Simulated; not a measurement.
Theory: DFT PBE, scalar-relativistic, plane waves, PAW. Cutoff 420 eV, Γ-centred meshes of about 0.25 Å⁻¹ or finer for metals and 0.3 Å⁻¹ for insulators (2π included), Gaussian smearing. No spin polarisation.

A search for Na4IN relaxed 36 candidates briefly (structure types from databases with the species swapped, of up to 6 atoms) and refined the best few, then tested the leader with random kicks.

The zero of energy is the elements' standard structures at the same level (N₂ as a molecule); no fitted shifts are applied.

Task: What is the best cell found for Na4IN?

Result: Space group R-3m (No. 166), trigonal, a = 4.524 Å, c = 25.395 Å. Around Na on its first site lie 1 N at 2.33 Å, 3 I at 3.23 Å and 3 Na at 3.29 Å; Na on its second site has 3 N at 2.63 Å, 3 Na at 2.70 Å and 3 Na at 3.29 Å; around I lie 6 Na at 3.23 Å; N is surrounded by 2 Na at 2.33 Å and 6 Na at 2.63 Å. It came from a cell built on the sites of a database cell of Mg4SiSn (R-3m). Its energy over the elements is −0.25 eV/atom, and it has no gap on the mesh. Its phonons weren't computed. With its atoms moved at random it came back.

```cif
data_structure
_symmetry_space_group_name_H-M 'P 1'
_symmetry_Int_Tables_number 1
_cell_length_a 8.8589
_cell_length_b 8.8589
_cell_length_c 8.8589
_cell_angle_alpha 29.584
_cell_angle_beta 29.584
_cell_angle_gamma 29.584
_cell_volume 150.01
loop_
_atom_site_label
_atom_site_type_symbol
_atom_site_fract_x
_atom_site_fract_y
_atom_site_fract_z
_atom_site_occupancy
Na1 Na 0.59194 0.59194 0.59194 1
Na2 Na 0.15324 0.15324 0.15324 1
Na3 Na 0.84676 0.84676 0.84676 1
Na4 Na 0.40806 0.40806 0.40806 1
I1 I 0.00000 0.00000 0.00000 1
N1 N 0.50000 0.50000 0.50000 1
```

It is the lowest that this search found, not a proven ground state; larger cells weren't tried, and a mixture of other phases may lie lower. Spin–orbit coupling, which can matter for I, is left out. The zero gap may come from the functional, which often closes small gaps, or the cell may be a true semimetal. The reference form of I is held partly by dispersion forces, which this level lacks. The runs of the search kept here took about 240 CPU minutes on AMD EPYC 9R45 96-Core Processor (Zen 5), a shared host. Some candidate types were left out of the draw beforehand, so a known form may be missing.
